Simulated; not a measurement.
ZrO2:
```
ZrO2
1.0
    3.58447     0.00000     0.00000
    0.00000     3.58447     0.00000
    0.00000     0.00000     5.17879
Zr O
2 4
Cartesian
  0.00000   0.00000   0.00000
  1.79223   1.79223   2.58940
  0.00000   1.79223   1.54769
  0.00000   1.79223   4.13709
  1.79223   0.00000   1.04170
  1.79223   0.00000   3.63110
```

Relaxed with PBEsol.

### Question
Decompose the optical modes at the zone centre into irreducible representations, and say which are infrared and Raman allowed.

### Answer
Point group 4/mmm: Γ_opt = A1g + A2u + 2B1g + B2u + 3Eg + 2Eu. Infrared: A2u, Eu. Raman: A1g, B1g, Eg.

### Question
Assign frequencies (DFPT, the unnamed program at the PBEsol level (PAW); without the LO–TO term).

### Answer
Eu 115, Eg 133, A1g 282, B1g 304, A2u 328, Eu 434, Eg 437, B1g 585, Eg 635, B2u 639 cm⁻¹.

Subscripts of B labels follow the axes of the standard setting.

Space group P4_2/nmc. This is a known high-temperature phase of the composition, computed here at zero pressure and temperature. The cell was relaxed with PBEsol under the symmetry of its start; phonons on a q-mesh show no instability. The run is not spin-polarised.

Potentials: the earlier of the program's two PAW sets. The files were generated under PBE; for other functionals the program regenerates the frozen cores, and for LDA and PBEsol the local potential too.
